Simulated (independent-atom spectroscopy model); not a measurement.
Calculated for a thin film: kinematic factor at the mean atomic weight, Rutherford cross section in the laboratory frame with L'Ecuyer screening, area = atoms × cross section. Energy loss, isotope splitting and nuclear resonances are left out, resolution is ideal, and atoms about as light as the ion give no peak. Conditions: 2.3 MeV ⁴He ions, scattering angle 170°.

Question: Which composition gives this spectrum?

```
energy (keV)  relative intensity
         169                0.11
        1848                40.0
        2069               100.0
```

In this model the signal per atom, relative to the largest, is 0.00107 for the peak at 169, 0.267 for the peak at 1848, 1.00 for the peak at 2069.

A. LiSmGe
B. LiSmGe₂
C. Li₄Sm₃Ge₄
D. Li₂Sm₂Ge₃

Answer: D. Assignments: 169 Li, 1848 Ge, 2069 Sm. Intensity over signal per atom gives Li 0.11/0.00107 ≈ 100, Ge 40.0/0.267 ≈ 150, Sm 100.0/1.00 ≈ 100, in the ratio 2 : 3 : 2.
